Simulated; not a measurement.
Input and command of a calculation (plane waves; scalar-relativistic PAW potentials unless the input names others):

```yaml
crystal:
  lattice:
    - [0.0, 4.1245409532, 4.1245409532]
    - [4.1245409532, 0.0, 4.1245409532]
    - [4.1245409532, 4.1245409532, 0.0]
  atoms:
    - { symbol: Ba, position: [0.5, 0.5, 0.5] }
    - { symbol: Ba, position: [0.75, 0.75, 0.75] }
    - { symbol: Al, position: [0.125, 0.125, 0.125] }
    - { symbol: Al, position: [0.625, 0.125, 0.125] }
    - { symbol: Al, position: [0.125, 0.625, 0.125] }
    - { symbol: Al, position: [0.125, 0.125, 0.625] }
basis:
  ecutwfc: 420
kpoints:
  mp_grid: { grid: [8, 8, 8] }
hamiltonian:
  xc: pbe
scf:
  occupations: { method: gaussian, width: 0.1 }
  mixing: { algorithm: broyden, beta: 1.5, ndim: 1, preconditioner: none }
  max_iter: 60
output:
  forces: true
  eigenvalues: true
  stress: true
```

```bash
dft run input.yaml --threads 1 --pin off --max-ram 2560MiB --backend cpu --events-out ev --progress --plain --runs-dir out
```

Question: What is wrong with this input?

Answer: The program refuses it, because of mixing far too strong (scf.mixing: not typed → {"algorithm": "broyden", "beta": 1.5, "ndim": 1, "preconditioner": "none"}). Without that key it is accepted.

Abridged log:
```
Error: invalid value for `scf.mixing.beta`: must be finite and in (0, 1]; got 1.5
```